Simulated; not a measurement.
TeMo (CsCl type) was relaxed and computed twice (plane waves, PAW), once with PBE and once with PBEsol.

```
                                                                                             run 1                                     run 2
--------------------  ----------------------------------------------------------------------------  ----------------------------------------
cell                  a = 3.2951 Å, b = 3.2951 Å, c = 3.2951 Å, α = 90.00°, β = 90.00°, γ = 90.00°  a = b = c = 3.3362 Å, α = β = γ = 90.00°
ΔH_f (eV/atom)                                                                                0.25                                      0.35
B₀ by P(V) fit (GPa)                                                                           174                                       155
```

Q: Which run used which functional?

A: Run 1 is PBEsol, run 2 is PBE.

Typed or built starts, not in the databases checked: TeMo, CsCl type. All cells were relaxed under the symmetry of their starts (and spin orders); stability against distortions was not tested throughout. Rows with no word on spin ran without spin polarisation. Scalar-relativistic: spin–orbit coupling is off unless named, which matters more the heavier the elements.

Potentials: the later of the program's two PAW sets.

The program is a plane-wave DFT code.

Formation energies count from the lowest solids of the elements computed at the same level, not from gases.
